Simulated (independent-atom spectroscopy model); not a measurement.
Electron backscattering and penetration of Rb₂In₃

Material: Rb₂In₃, density 4.492 g/cm³ (from a DFT-relaxed cell). Simulated by single-scattering Monte Carlo in a thick homogeneous target (6000 tracks per energy, so values carry statistical noise): Dirac partial-wave elastic cross sections of free atoms and continuous slowing down by the Joy-Luo formula, without straggling or secondary electrons. Tracks are followed down to 3 % of the beam energy or 100 eV, whichever is larger.

Beam tilt 60° from the normal.

```
beam (keV)  backscatter coefficient  mean exit energy / beam energy  depth holding 99 % of tracks (nm)  median deposition depth (nm)  radius holding 90 % of exits (nm)
         5                     0.55                            0.78                                220                            52                                120
         7                     0.56                            0.79                                360                            89                                210
        30                     0.58                            0.81                               3700                          1000                               2100
```

Run: 0.76 s of CPU time on 1 thread of Intel(R) Xeon(R) Processor @ 2.60GHz (shared host), peak memory 0.87 GiB.
